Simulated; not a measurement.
The relaxed structure here is a generated cell of Sn: the first start was made by placing the elements on the sites of a structure type, and the end was not matched to a known phase here, so it may be hypothetical. Known forms of Sn include space group No. 141, 227.

The end point of a relaxation of Sn. Calculation: r2SCAN (plane waves to 500 eV, PAW, scalar-relativistic).

```
CELL_PARAMETERS angstrom
     -4.01394     4.01394     2.32532
      4.01394    -4.01394     2.32532
      4.01394     4.01394    -2.32532
ATOMIC_POSITIONS crystal
  Sn 0.17861 0.17861 0.35721
  Sn 0.82139 0.17861 0.00000
  Sn 0.17861 0.82139 0.00000
  Sn 0.82139 0.82139 0.64279
```

Problem. Find the space group and the Wyckoff positions (tolerance 0.01 Å).

Solution. Space group I4/mmm (No. 139); a = b = 8.028 Å, c = 4.651 Å, α = β = γ = 90.00°

| atom | site | symmetry | x | y | z |
|---|---|---|---|---|---|
| Sn | 8h | m.2m | 0.1786 | 0.1786 | 0.0000 |

This is the AFLOW prototype A_tI8_139_h (as in C).

Problem. Give the shortest distances between elements (the closest pairs, up to four, under 3.6 Å).

Solution. Sn–Sn 2.83 Å.

```yaml
volume_per_atom: 37.47 Å³
band_gap: no gap on the sampled points, where the bands overlap only slightly; such a result is sensitive to mesh and level
```

No spin polarisation in the result.

The run could not lose the symmetry of its start; a randomly shaken copy of 8 atoms returns to this structure.
